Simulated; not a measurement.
The relaxed structure here is a generated cell of ScAl3: the first start was made by a random draw of sites in a space group, and the end was not matched to a known phase here, so it may be hypothetical.

A relaxed structure of ScAl3. These are PBE (plane waves to 420 eV, PAW, scalar-relativistic) values and carry that method's errors.

```
CELL_PARAMETERS angstrom
      4.93558     0.00000     0.00000
     -2.46779     4.27434     0.00000
      0.00000     0.00000     8.18729
ATOMIC_POSITIONS crystal
  Al 0.00000 0.00000 0.00000
  Al 0.33333 0.66667 0.15936
  Al 0.66667 0.33333 0.15936
  Al 0.66667 0.33333 0.84064
  Al 0.33333 0.66667 0.84064
  Al 0.00000 0.00000 0.50000
  Sc 0.33333 0.66667 0.50000
  Sc 0.66667 0.33333 0.50000
```

Task: Find the space group and the Wyckoff positions (tolerance 0.01 Å).

Result: Space group P6/mmm (No. 191); a = b = 4.936 Å, c = 8.187 Å, α = β = 90.00°, γ = 120.00°

```tsv
atom	site	symmetry	x	y	z
Al	1a	6/mmm	0.0000	0.0000	0.0000
Al	4h	3m.	0.3333	0.6667	0.1594
Al	1b	6/mmm	0.0000	0.0000	0.5000
Sc	2d	-6m2	0.3333	0.6667	0.5000
```

Task: Give the shortest distances between elements (the closest pairs, up to four, under 3.6 Å).

Result: Al–Al 2.61 Å; Al–Sc 2.79 Å; Sc–Sc 2.85 Å.

```yaml
volume_per_atom: 21.59 Å³
band_gap: no gap (metallic)
Density of states at the Fermi level: about 0.67 states/eV/atom (0.05 eV Fermi–Dirac broadening, 11×11×6 k-mesh)
```

No spin polarisation in the result.

The run could not lower the symmetry of its start; a shaken copy of this end point relaxes with PBE to P-3m1 (No. 164), 0.42 eV/atom lower.
